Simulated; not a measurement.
LaSi$_{2}$Ni$_{2}$:
```cif
data_LaNi2Si2
_chemical_formula_sum 'La1 Si2 Ni2'
_space_group_name_H-M_alt 'P 1'
_space_group_IT_number 1
_cell_length_a 5.64435
_cell_length_b 5.64435
_cell_length_c 5.64435
_cell_angle_alpha 137.416
_cell_angle_beta 137.416
_cell_angle_gamma 61.799
loop_
_space_group_symop_operation_xyz
  'x, y, z'
loop_
_atom_site_label
_atom_site_type_symbol
_atom_site_fract_x
_atom_site_fract_y
_atom_site_fract_z
_atom_site_occupancy
La1 La 0.00000 0.00000 0.00000 1
Si1 Si 0.63511 0.63511 0.00000 1
Si2 Si 0.36489 0.36489 0.00000 1
Ni1 Ni 0.25000 0.75000 0.50000 1
Ni2 Ni 0.75000 0.25000 0.50000 1
```

Relaxed with plane-wave PAW r²SCAN. Indices refer to the conventional cell of I4/mmm, a = 4.099 Å, b = 4.099 Å, c = 9.687 Å, α = 90.00°, β = 90.00°, γ = 90.00°.

Task: Simulate the powder diffraction pattern (Cu Kα, λ = 1.54184 Å; lines above 1 %) up to 2θ = 90°.

Result: Simulated powder pattern, Cu Kα, λ = 1.54184 Å (kinematic, ideal powder, no thermal factors, no anomalous dispersion; the 30 strongest lines at most, above 1 %, up to 2θ = 90°):

```
2θ (°)  d (Å)  I/Imax (%)    hkl
------  -----  ----------  -----
23.57   3.775          40  (101)
30.85   2.899         4.2  (110)
35.39   2.536          52  (103)
36.11   2.487         100  (112)
37.13   2.422          15  (004)
44.19   2.050          44  (200)
49.02   1.858         1.5  (114)
50.68   1.801          11  (211)
52.23   1.752          13  (105)
57.84   1.594          25  (213)
59.05   1.564          15  (204)
64.27   1.449          14  (220)
66.27   1.410          20  (116)
69.47   1.353         2.1  (301)
70.76   1.332          11  (215)
72.03   1.311         1.3  (107)
75.56   1.258         5.7  (303)
76.00   1.252          21  (312)
76.62   1.244         6.8  (224)
79.09   1.211         3.6  (008)
86.12   1.129         2.4  (321)
87.33   1.117         3.2  (305)
88.54   1.104         1.6  (217)
```

The workflow started from a Materials Project entry (that database holds measured and hypothetical structures alike); the Crystallography Open Database files this formula in space group No. 139, but the cells were not matched. Whether it is the stable phase at ambient conditions was not checked. The cell was relaxed with r²SCAN under the symmetry of its start; its stability against distortions is not shown here. The run is not spin-polarised. Scalar-relativistic: spin–orbit coupling is off unless named, which matters more the heavier the elements.

Potentials: the later of the program's two PAW sets.
